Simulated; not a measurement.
LiMnO₂:
```yaml
crystal:
  lattice:
    - [5.33769, 0.00000, 0.00000]
    - [0.00000, 5.68266, 0.00000]
    - [-2.46841, 0.00000, 4.73188]
  atoms:
    - { symbol: Li, position: [0.00000, 0.61897, 0.75000] }
    - { symbol: Li, position: [0.00000, 0.38103, 0.25000] }
    - { symbol: Mn, position: [0.00000, 0.13327, 0.75000] }
    - { symbol: Mn, position: [0.00000, 0.86673, 0.25000] }
    - { symbol: O, position: [0.75000, 0.64232, 0.00000] }
    - { symbol: O, position: [0.25000, 0.35768, 0.00000] }
    - { symbol: O, position: [0.25000, 0.89747, 0.00000] }
    - { symbol: O, position: [0.75000, 0.10253, 0.00000] }
    - { symbol: Li, position: [0.50000, 0.61897, 0.25000] }
    - { symbol: Li, position: [0.50000, 0.38103, 0.75000] }
    - { symbol: Mn, position: [0.50000, 0.13327, 0.25000] }
    - { symbol: Mn, position: [0.50000, 0.86673, 0.75000] }
    - { symbol: O, position: [0.25000, 0.64232, 0.50000] }
    - { symbol: O, position: [0.75000, 0.35768, 0.50000] }
    - { symbol: O, position: [0.75000, 0.89747, 0.50000] }
    - { symbol: O, position: [0.25000, 0.10253, 0.50000] }
```
The run is spin-polarised; directions of the spins, atom by atom: 0 0 ↑ ↑ 0 0 0 0 0 0 ↓ ↓ 0 0 0 0.

Relaxed with PBEsol. Special points in fractions of this cell's reciprocal vectors: Γ (0.000, 0.000, 0.000); Z (0.000, 0.500, 0.000); D (0.000, 0.500, 0.500); B (0.000, 0.000, 0.500); A (-0.500, 0.000, 0.500); E (-0.500, 0.500, 0.500); C2 (-0.500, 0.500, 0.000); Y2 (-0.500, 0.000, 0.000).

**Question.** List the band energies nearest the valence-band maximum at these points for PBEsol (plane waves, PAW).

**Answer.** In eV from the valence-band maximum; about four levels below and three above (degenerate sets whole), none deeper than 8.9 eV; points with the same levels are listed once.

```
k                       below                above
----  -----------------------  -------------------
Γ ↑   -1.53 -1.42 -0.93 -0.42       1.48 1.49 1.61
Z ↑   -1.36 -1.33 -0.93 -0.42       1.51 1.51 1.54
D ↑   -1.18 -1.18 -0.12 -0.12  1.27 1.27 1.42 1.42
B ↑   -1.34 -1.34 -0.20 -0.20  1.24 1.24 1.45 1.45
A ↑   -1.31 -1.31 -0.64 -0.64  1.36 1.36 1.61 1.61
E ↑   -1.29 -1.29 -0.64 -0.64  1.42 1.42 1.63 1.63
C2 ↑   -1.27 -1.12 -0.20 0.00       1.19 1.34 1.35
Y2 ↑   -1.35 -1.29 -0.30 0.00       1.18 1.21 1.41
```

Space group Pmmn. The workflow started from a Materials Project entry (that database holds measured and hypothetical structures alike); the Crystallography Open Database files this formula in space group No. 59, but the cells were not matched. Its standing as an ambient phase is unchecked. The PBEsol relaxation kept the symmetry of its start, as lowered by the spin order; whether a distortion lowers the energy is not shown. Spin order of the final state: antiferromagnetic, chosen from 5 collinear starts compared on coarse meshes (ties went to the first, and starts can fall back to one state), not a proven ground state. No Hubbard U is applied. Point labels and valley counts follow the cell and symmetry of the run, lower than the named group.

Potentials: the later of the program's two PAW sets.
